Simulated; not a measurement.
In HSE06 (plane waves, PAW), CdSe in the hexagonal phase (P6_3mc; Cd on 2a, Cd on 2b, Se on 2a, Se on 2b) relaxes to a = 4.347 Å, c = 14.181 Å. Cd on 2a has 4 nearest neighbours from 2.66 Å (tetrahedral); Cd on 2b has 4 nearest neighbours from 2.66 Å (tetrahedral); Se on 2a has 4 nearest neighbours from 2.66 Å (tetrahedral); Se on 2b has 4 nearest neighbours from 2.66 Å (tetrahedral).

It is gapped at this level: 1.50 eV (direct). The valence maximum lies at Γ and the conduction minimum at Γ. Gap from HSE06 with spin–orbit coupling: 1.37 eV (at the special points and the edges found without it).

The bulk modulus is 50.2 GPa. Bader charges are Cd +0.83, Se -0.83 e.

The cell is a constructed one: a structure type filled with these elements. Its sites differ from those of the usual phase in this space group: another stacking or structure type. The HSE06 relaxation kept the symmetry of its start; whether a distortion lowers the energy is not shown. The hybrid was solved on a coarse mesh, the path and, where they were found, the r²SCAN edge points; its band edges are the extreme levels among these. Spin–orbit coupling is left out wherever it is not named.

Potentials: the later of the program's two PAW sets.
